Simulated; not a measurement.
A starting guess for Hf2C:

```xyz
6
Lattice="4.5358 0.0000 0.0000 0.0000 4.5358 0.0000 0.0000 0.0000 6.9209" Properties=species:S:1:pos:R:3 pbc="T T T"
Hf     0.0000     0.0000     0.0000
Hf     2.2679     2.2679     0.0000
Hf     2.2679     0.0000     1.8687
Hf     0.0000     2.2679     5.0523
C      2.2679     0.0000     4.8447
C      0.0000     2.2679     2.0763
```

Problem. What pressure and largest force component does the unnamed program at the PBEsol level (PAW) find here?

Solution. -16.8 GPa and 4.40 eV/Å.

Problem. Cell and atoms are relaxed under the start's symmetry. What changes?

Solution. The volume shrinks by 38.7 % and the energy changes by -1861 meV/atom; space group P4/nmm. Structure at the end of this first relaxation, on a coarse k-mesh:
```xyz
6
Lattice="3.5798 0.0000 0.0000 0.0000 3.5798 0.0000 0.0000 0.0000 6.8099" Properties=species:S:1:pos:R:3 pbc="T T T"
Hf     0.0000     0.0000     0.0000
Hf     1.7899     1.7899     0.0000
Hf     1.7899     0.0000     2.5161
Hf     0.0000     1.7899     4.2938
C      1.7899     0.0000     4.9592
C      0.0000     1.7899     1.8507
```

The cell is a constructed one: a structure type filled with these elements; neither database checked (COD, Materials Project) lists it. Its standing as an ambient phase is unchecked. Symmetry was held in the PBEsol relaxation; its stability against distortions is not shown here. No spin polarisation was allowed. Spin–orbit coupling is left out wherever it is not named.

Potentials: the earlier of the program's two PAW sets. The files were generated under PBE; for other functionals the program regenerates the frozen cores, and for LDA and PBEsol the local potential too.
